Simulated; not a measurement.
**Which starts lead to the lowest NdAlO3 cell?**

All numbers below come from an electronic-structure code, DFT PBE, scalar-relativistic, plane waves, PAW, and for the lanthanide a 4f-in-core norm-conserving potential. Each cell gets a short relaxation within its symmetry: 660 eV, a coarse mesh through Γ, smearing of 0.15 eV, at most 16 steps to 0.08 eV/Å and 0.8 GPa. No spin polarisation. Energies are free energies per atom, good to about 0.1 eV/atom between metallic cells, end volumes are rough, and groups of ends are read at 0.1 Å.

The candidates are structure types from databases with the species swapped and random cells on Wyckoff sites, with guessed sizes. Not shown: 2 further candidates, unfinished, in doubt or set aside.

| # | made from | sites | V start (Å³/atom) |
| --- | --- | --- | --- |
| 1 | ZnAgF3 cell (Pm-3m) | Nd 1b; Al 1a; O 3c | 12.0 |
| 2 | RbCaCl3 cell (Cm) | Nd 2a; Al 2a; O 4b, 2a | 14.9 |
| 3 | Mg3BiSb cell (P3m1) | Nd 1b; Al 1c; O 1a, 1b, 1c | 17.6 |
| 4 | random sites (P1) | Nd 1a; Al 1a; O 1a, 1a, 1a | 14.3 |
| 5 | LaCoO3 cell (Pm-3m) | Nd 1a; Al 1b; O 3c | 11.6 |
| 6 | CeSi3Rh cell (I4mm) | Nd 2a; Al 2a; O 2a, 4b | 13.9 |
| 7 | ScBO3 cell (R-3c) | Nd 6b; Al 6a; O 18e | 13.3 |
| 8 | random sites (R-3m) | Nd 3b; Al 3a; O 9e | 14.1 |
| 9 | random sites (C2/m) | Nd 2a; Al 2c; O 4e, 2d | 16.3 |
| 10 | CsVI3 cell (P6_3/mmc) | Nd 2c; Al 2a; O 6h | 13.6 |
| 11 | random sites (P4/mmm) | Nd 1d; Al 1a; O 2e, 1c | 14.2 |
| 12 | random sites (Pmm2) | Nd 1c; Al 1d; O 1c, 2e | 15.2 |
| 13 | random sites (Amm2) | Nd 2a; Al 2a; O 4c, 2a | 14.5 |
| 14 | NbAgO3 cell (Cmmm) | Nd 2c, 2d; Al 4e; O 4i, 8q | 15.3 |
| 15 | random sites (Cmmm) | Nd 2c; Al 2b; O 4k, 2a | 14.4 |
| 16 | random sites (P6_3mc) | Nd 2b; Al 2a; O 6c | 17.5 |
| 17 | random sites (Cmm2) | Nd 2b; Al 2a; O 4d, 2b | 14.4 |
| 18 | random sites (P6_3/mmc) | Nd 2c; Al 2a; O 6g | 17.4 |
| 19 | SrZrO3 cell (P4mm) | Nd 1b; Al 1a; O 1a, 2c | 14.3 |
| 20 | random sites (P4/mmm) | Nd 1b; Al 1c; O 2e, 1d | 17.2 |
| 21 | RbSnF3 cell (P1) | Nd 1a; Al 1a; O 1a, 1a, 1a | 15.1 |
| 22 | CsAuBr3 cell (I4/mmm) | Nd 4d; Al 2a, 2b; O 8h, 4e | 13.8 |
| 23 | random sites (Pmmn) | Nd 2a; Al 2b; O 4d, 2b | 16.1 |
| 24 | random sites (Pbam) | Nd 2d; Al 2a; O 4h, 2c | 14.6 |
| 25 | PrTiO3 cell (R-3c) | Nd 6a; Al 6b; O 18e | 12.5 |

Problem. What does the screen give?

Solution. The lowest end has space group R-3c (No. 167) and 10.9 Å³/atom; only candidate 25 reaches it. The lowest start before relaxing, candidate 5, ends close behind. 1 other end lies within 0.1 eV/atom of it, so the top isn't resolved yet.

```
 #  E start (eV/atom)  E end (eV/atom)  end group  V end (Å³/atom)       finished  same end as
25               0.11             0.00       R-3c             10.9            yes            -
22               0.47             0.03      Pm-3m             10.8            yes            -
19               0.40             0.03      Pm-3m             10.8            yes           22
 2               0.58             0.03      Pm-3m             10.8            yes           22
 5               0.07             0.03      Pm-3m             10.7            yes           22
21               0.84             0.03       P4mm             10.8            yes           22
23               0.77             0.04      Pm-3m             10.8            yes           22
16               3.69             0.22     P6_3mc             12.2            yes            -
10               0.54             0.27   P6_3/mmc             11.3            yes            -
 7               0.78             0.27       R-3c             15.3            yes            -
 4               4.53             0.29         Pm             12.8            yes            -
 6               1.87             0.38       I4mm             17.0            yes            -
 3               1.43             0.48       P3m1             13.4            yes            -
14               0.96             0.61       Cmmm             12.5            yes            -
17               8.22             0.91       Cmm2             14.9  stopped early            -
13               8.68             1.22       Amm2             25.4  stopped early            -
24               3.08             1.41       Cmmm             14.4            yes            -
15               2.98             1.50       Cmmm             14.2  stopped early            -
20               2.69             1.83     P4/mmm             15.5            yes            -
18               2.18             1.99   P6_3/mmc             14.6            yes            -
12               4.19             2.08       Pmm2             22.8  stopped early            -
 9               2.97             2.15       C2/m             17.9            yes            -
 1               3.08             2.15      Pm-3m             17.8            yes            9
 8               2.44             2.15       R-3m             17.8            yes            -
11               2.43             2.15     P4/mmm             17.8            yes            -
```

Energies count from the lowest end; groups are read at 0.1 Å. Cells stopped early, at the step cap or the time limit, are upper bounds. Ends are matched loosely, so a merged end can be a slightly distorted copy, and ends listed apart can be strained forms of one structure.

The runs shown took about 23 CPU minutes on Arm Neoverse V1, a shared host. Some types were kept out of the candidates beforehand, so the set may lack a known form.

The lanthanide is trivalent by construction, without f bands, f moments or other valences.
